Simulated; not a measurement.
SnTe (rock salt, Fm-3m) under volume change, the unnamed program at the r²SCAN level (PAW), scaled uniformly.

```json
[
 {"V (Å³/atom)": "29.460", "E − E(relaxed) (meV/atom)": "41.8", "P (GPa)": "5.01", "gap on the k-mesh (eV)": "0.08"},
 {"V (Å³/atom)": "30.432", "E − E(relaxed) (meV/atom)": "17.6", "P (GPa)": "3.02", "gap on the k-mesh (eV)": "0.06"},
 {"V (Å³/atom)": "31.403", "E − E(relaxed) (meV/atom)": "4.3", "P (GPa)": "1.45", "gap on the k-mesh (eV)": "0.05"},
 {"V (Å³/atom)": "32.374", "E − E(relaxed) (meV/atom)": "0.0", "P (GPa)": "0.00", "gap on the k-mesh (eV)": "0.14"},
 {"V (Å³/atom)": "33.345", "E − E(relaxed) (meV/atom)": "[?]", "P (GPa)": "[?]", "gap on the k-mesh (eV)": "[?]"},
 {"V (Å³/atom)": "34.316", "E − E(relaxed) (meV/atom)": "14.6", "P (GPa)": "-2.28", "gap on the k-mesh (eV)": "0.31"},
 {"V (Å³/atom)": "35.288", "E − E(relaxed) (meV/atom)": "[?]", "P (GPa)": "[?]", "gap on the k-mesh (eV)": "[?]"}
]
```

Some entries are withheld; supply them.


- 35.288, E − E(relaxed) (meV/atom): 31.1
- 35.288, P (GPa): -3.17
- 35.288, gap on the k-mesh (eV): 0.38
- 33.345, E − E(relaxed) (meV/atom): 3.8
- 33.345, P (GPa): -1.23
- 33.345, gap on the k-mesh (eV): 0.23

What does a third-order Birch–Murnaghan fit give for V₀, B₀ and B′?

V₀ = 32.37 Å³/atom, B₀ = 43.8 GPa, B′ = 4.1.

The r²SCAN relaxation kept the symmetry of its start. At this level the phase is dynamically unstable (imaginary phonons). Spin–orbit coupling is left out. The gaps are read on an 8×8×8 k-mesh only: under compression the bands can cross between its points, so the small gaps there, and their rise at the smallest volumes, need not be true gaps.

Potentials: the later of the program's two PAW sets.
